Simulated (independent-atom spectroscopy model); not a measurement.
# Bi₂Rh₃S₂: calculated X-ray and electron spectroscopy data

Density 9.344 g/cm³ (from a DFT-relaxed cell); formula mass 791 g/mol; mass fractions Bi 52.9 %, Rh 39.0 %, S 8.1 %.

**Electron mean free paths.** Calculated: TPP-2M for λ, Dirac partial waves of free atoms for elastic scattering, and the effective attenuation length L = λ(1 − 0.738 ω), ω being the single-scattering albedo. The TPP-2M gap parameter is set to 0, which shortens the paths if the solid is an insulator. Both formulas are extrapolated above 2 keV.

TPP-2M valence count per formula unit: 49; free-electron plasmon energy 21.9 eV.

```csv
energy (eV),inelastic λ (nm),elastic (nm),transport (nm),albedo,attenuation length (nm)
300,0.765,0.452,1.66,0.315,0.587
595,1.19,0.663,2.69,0.307,0.923
700,1.34,0.723,3.06,0.304,1.04
1000,1.74,0.870,4.29,0.288,1.37
1400,2.24,1.04,6.17,0.266,1.80
2000,2.95,1.25,9.33,0.241,2.43
7050,8.22,2.61,50.8,0.139,7.38
10000,11.0,3.24,83.9,0.116,10.1
```

**Photoelectron survey.** Simulated survey. Each area is atoms × Dirac-Hartree-Slater cross section × dipole angular factor (unpolarised light) × TPP-2M mean free path, with flat transmission and tabulated elemental binding energies, so there are no chemical shifts. The TPP-2M gap parameter is set to 0, which shortens the paths if the solid is an insulator. At this photon energy non-dipole terms are ignored and TPP-2M is extrapolated. Listed are full shells bound by more than 14 eV, with kinetic energy above 150 eV and area above 1 % of the strongest (a doublet is listed only if both partners pass the cuts on binding and kinetic energy, and then whole if its stronger partner passes 1 %); Auger lines and the 2s levels of N, O and F are left out, and shallow levels are bands in real solids.

Conditions: photon energy 2984.3 eV, 54.7° between source and analyser.

Peaks as binding energy (eV) (assignment, relative intensity): 23.8 (Bi 5d5/2, 8.4), 26.9 (Bi 5d3/2, 6.2), 47.3 (Rh 4p3/2, 7.5), 50.5 (Rh 4p1/2, 4.1), 81.4 (Rh 4s, 4.5), 92.6 (Bi 5p3/2, 8.4), 119.0 (Bi 5p1/2, 3.9), 157.0 (Bi 4f7/2, 27.2), 159.3 (Bi 5s, 3.5), 162.3 (Bi 4f5/2, 21.7), 162.5 (S 2p3/2, 2.1), 163.6 (S 2p1/2, 1.1), 230.9 (S 2s, 5.4), 307.2 (Rh 3d5/2, 24.5), 311.9 (Rh 3d3/2, 17.1), 440.1 (Bi 4d5/2, 59.0), 464.0 (Bi 4d3/2, 42.0), 496.5 (Rh 3p3/2, 42.9), 521.3 (Rh 3p1/2, 22.6), 628.1 (Rh 3s, 20.1), 678.8 (Bi 4p3/2, 35.5), 805.2 (Bi 4p1/2, 14.6), 939.0 (Bi 4s, 11.2), 2472.0 (S 1s, 25.6), 2580.0 (Bi 3d5/2, 100.0), 2688.0 (Bi 3d3/2, 58.6).

**Core-loss edges.** Simulated for a thin specimen: atoms × partial cross section (first Born approximation, Dirac-Hartree-Slater continuum), single scattering, no white lines or giant resonances. Listed are K, p, d and f edges from 35 to 3200 eV; where a pair is split by more than 0.35 of the window only the lower edge is given, and overlap of windows is ignored.

Conditions: 200 keV beam, collection semi-angle 10 mrad, window 100 eV.

| edge (eV) | assignment | relative intensity | cross section (b) |
| --- | --- | --- | --- |
| 47 | Rh N2,3 | 100.0 | 62000 |
| 93 | Bi O2,3 | 27.5 | 25600 |
| 157 | Bi N6,7 | 11.9 | 11100 |
| 162 | S L2,3 | 46.7 | 43500 |
| 307 | Rh M4,5 | 25.4 | 15700 |
| 440 | Bi N4,5 | 1.8 | 1670 |
| 496 | Rh M2,3 | 2.9 | 1820 |
| 679 | Bi N3 | 0.45 | 414 |
| 2472 | S K | 0.023 | 21.3 |
| 2580 | Bi M5 | 0.077 | 71.3 |
| 3004 | Rh L3 | 0.038 | 23.6 |

**Photon attenuation.** Mixture-rule values, computed from tabulated elemental coefficients (Elam et al. 2002): photoabsorption, coherent and incoherent scattering.

| hν (keV) | μ/ρ (cm²/g) | half-value layer (mm) | photo (%) | coherent (%) | incoherent (%) |
| --- | --- | --- | --- | --- | --- |
| 2.53 | 850.1 | 0.000873 | 99.0 | 1.0 | 0.0 |
| 3.03 | 1741 | 0.000426 | 99.5 | 0.5 | 0.0 |
| 20 | 54.15 | 0.0137 | 96.7 | 3.2 | 0.2 |
| 40 | 14.01 | 0.0530 | 94.5 | 4.7 | 0.7 |
| 50 | 7.773 | 0.0954 | 92.6 | 6.0 | 1.4 |
| 59.54 | 4.906 | 0.151 | 90.5 | 7.2 | 2.2 |
| 100 | 3.561 | 0.208 | 92.7 | 4.2 | 3.1 |
| 122.1 | 2.161 | 0.343 | 90.1 | 4.9 | 5.0 |
| 157 | 1.169 | 0.635 | 85.4 | 5.8 | 8.8 |
| 356 | 0.2127 | 3.49 | 54.4 | 7.1 | 38.5 |
